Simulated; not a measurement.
K₂S (anti-fluorite, space group No. 225), a = 7.191 Å, b = 7.191 Å, c = 7.191 Å, α = 90.00°, β = 90.00°, γ = 90.00°; the cell used has 3 atoms.

Relaxed with LDA.

Question: Decompose the optical modes at the zone centre into irreducible representations, and say which are infrared and Raman allowed.

Answer: Point group m-3m: Γ_opt = T1u + T2g. Infrared: T1u. Raman: T2g.

Question: Assign frequencies (DFPT, LDA in a plane-wave PAW code; without the LO–TO term).

Answer: T2g 134, T1u 181 cm⁻¹.

Space group Fm-3m (anti-fluorite). Symmetry was held in the LDA relaxation; phonons on a q-mesh show no instability.

Potentials: the later of the program's two PAW sets.
